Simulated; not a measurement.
Each is relaxed and computed with LDA (plane waves, PAW). Which is the only one with a gap?
A. Mg2ZnO3, P-3m1 (Mg on 2d, Zn on 1a, O on 2d, O on 1b)
B. CaZn2Sb2, P-3m1 (Ca on 1a, Zn on 2d, Sb on 2d)
C. Cr2C, P-3m1 (Cr on 2d, C on 1b)
D. Ta2C, P-3m1 (Ta on 2d, C on 1a)

A, Mg2ZnO3, P-3m1 (Mg on 2d, Zn on 1a, O on 2d, O on 1b). Mg2ZnO3: gap 3.37 eV (indirect); CaZn2Sb2: metal; Cr2C: metal; Ta2C: metal. Standing as an ambient phase not checked: Mg2ZnO3, P-3m1 (Mg on 2d, Zn on 1a, O on 2d, O on 1b); CaZn2Sb2, P-3m1 (Ca on 1a, Zn on 2d, Sb on 2d); Cr2C, P-3m1 (Cr on 2d, C on 1b); Ta2C, P-3m1 (Ta on 2d, C on 1a). Perhaps ordered models of mixed-site phases: Mg2ZnO3, P-3m1 (Mg on 2d, Zn on 1a, O on 2d, O on 1b). All cells were relaxed under the symmetry of their starts (and spin orders); stability against distortions was not tested throughout. Rows with no word on spin ran without spin polarisation. Spin–orbit coupling is left out wherever it is not named.

Potentials: the later of the program's two PAW sets.
